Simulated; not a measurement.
NbSiB, first-principles data

NbSiB:
```cif
data_B2Nb2Si2
_chemical_formula_sum 'Si2 B2 Nb2'
_space_group_name_H-M_alt 'P 1'
_space_group_IT_number 1
_cell_length_a 6.92493
_cell_length_b 6.92493
_cell_length_c 3.17859
_cell_angle_alpha 90.000
_cell_angle_beta 90.000
_cell_angle_gamma 152.511
loop_
_space_group_symop_operation_xyz
  'x, y, z'
loop_
_atom_site_label
_atom_site_type_symbol
_atom_site_fract_x
_atom_site_fract_y
_atom_site_fract_z
_atom_site_occupancy
Si1 Si 0.70241 0.29759 0.25000 1
Si2 Si 0.29759 0.70241 0.75000 1
B1 B 0.46714 0.53286 0.75000 1
B2 B 0.53286 0.46714 0.25000 1
Nb1 Nb 0.09787 0.90213 0.75000 1
Nb2 Nb 0.90213 0.09787 0.25000 1
```

Space group Cmcm (No. 63); conventional cell a = 3.2906 Å, b = 13.4533 Å, c = 3.1786 Å, α = β = γ = 90.00°.

Method: the unnamed program at the r²SCAN level (PAW). Structure relaxed to zero pressure with the same functional. Other levels are named where they apply.

Cell and energy:

```
Item                                                           Value
-----------------------------------------------------  -------------
Volume per atom                                             11.73 Å³
Density                                                   6.22 g/cm³
Formation energy from the elements (no fitted shifts)  -0.60 eV/atom
```

Electronic structure:

```
Property                                                                     Value
------------------------------------  --------------------------------------------
Electronic character                                             metallic (no gap)
Density of states at the Fermi level  0.12 states/eV per atom (mean over ±0.08 eV)
```

Charges:

```
Quantity                              Result
-------------  -----------------------------
Bader charges  Si -0.28, B -0.86, Nb +1.14 e
```

The start of the workflow was typed in or built on a structure type; neither database checked (COD, Materials Project) lists it. Whether it is the stable phase at ambient conditions was not checked. The r²SCAN relaxation kept the symmetry of its start; whether a distortion lowers the energy is not shown. No spin polarisation was allowed. The references are the lowest solids computed at this level, not always the standard phases. Scalar-relativistic: spin–orbit coupling is off unless named, which matters more the heavier the elements.

Potentials: the earlier of the program's two PAW sets. The files were generated under PBE; for other functionals the program regenerates the frozen cores, and for LDA and PBEsol the local potential too.
